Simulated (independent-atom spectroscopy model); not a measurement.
Simulated survey. Each area is atoms × Dirac-Hartree-Slater cross section × dipole angular factor (unpolarised light) × TPP-2M mean free path, with flat transmission and tabulated elemental binding energies, so there are no chemical shifts. The TPP-2M gap parameter is set to 0, which shortens the paths if the solid is an insulator. Listed are full shells bound by more than 14 eV, with kinetic energy above 150 eV and area above 1 % of the strongest (a doublet is listed only if both partners pass the cuts on binding and kinetic energy, and then whole if its stronger partner passes 1 %); Auger lines and the 2s levels of N, O and F are left out, and shallow levels are bands in real solids. Conditions: photon energy 1486.7 eV, 60° between source and analyser; density 6.364 g/cm³.

Question: Every element of the compound shows at least one peak. Which elements are present, and in what ratio?

```
binding energy (eV)  relative intensity
               14.8                 1.1
               17.0                0.56
               20.0                 2.3
               40.4                17.1
               41.9                11.9
               75.1                 4.4
               77.3                 2.3
               89.9                 9.0
               92.6                 6.3
              103.3                24.6
              122.5                 2.6
              142.6                26.2
              169.4                 7.0
              178.6                 6.9
              192.0                 3.4
              253.5                 2.8
              271.0                 9.2
              286.0                 4.1
              378.6                 3.4
              573.0               100.0
              583.4                68.6
              780.5                39.3
              795.7                26.7
              820.8                47.1
              870.8                21.3
              932.7                22.0
              952.3                11.1
             1006.0                13.2
             1063.0                13.1
             1096.7                 6.0
             1137.0                 5.3
             1189.6                38.1
             1221.9                24.4
             1293.0                 2.8
```

In this model the signal per atom, relative to the largest, is 1.00 for the peak at 780.5, 0.971 for the peak at 1189.6, 0.849 for the peak at 573.0, 0.561 for the peak at 932.7.

Answer: BaGdCuTe₃. Assignments: 14.8 Ba 5p3/2, 17.0 Ba 5p1/2, 20.0 Gd 5p, 40.4 Te 4d5/2, 41.9 Te 4d3/2, 75.1 Cu 3p3/2, 77.3 Cu 3p1/2, 89.9 Ba 4d5/2, 92.6 Ba 4d3/2, 103.3 Te 4p, 122.5 Cu 3s, 142.6 Gd 4d, 169.4 Te 4s, 178.6 Ba 4p3/2, 192.0 Ba 4p1/2, 253.5 Ba 4s, 271.0 Gd 4p3/2, 286.0 Gd 4p1/2, 378.6 Gd 4s, 573.0 Te 3d5/2, 583.4 Te 3d3/2, 780.5 Ba 3d5/2, 795.7 Ba 3d3/2, 820.8 Te 3p3/2, 870.8 Te 3p1/2, 932.7 Cu 2p3/2, 952.3 Cu 2p1/2, 1006.0 Te 3s, 1063.0 Ba 3p3/2, 1096.7 Cu 2s, 1137.0 Ba 3p1/2, 1189.6 Gd 3d5/2, 1221.9 Gd 3d3/2, 1293.0 Ba 3s. Intensity over signal per atom gives Ba 39.3/1.00 ≈ 39, Gd 38.1/0.971 ≈ 39, Te 100.0/0.849 ≈ 120, Cu 22.0/0.561 ≈ 39, in the ratio 1 : 1 : 3 : 1.
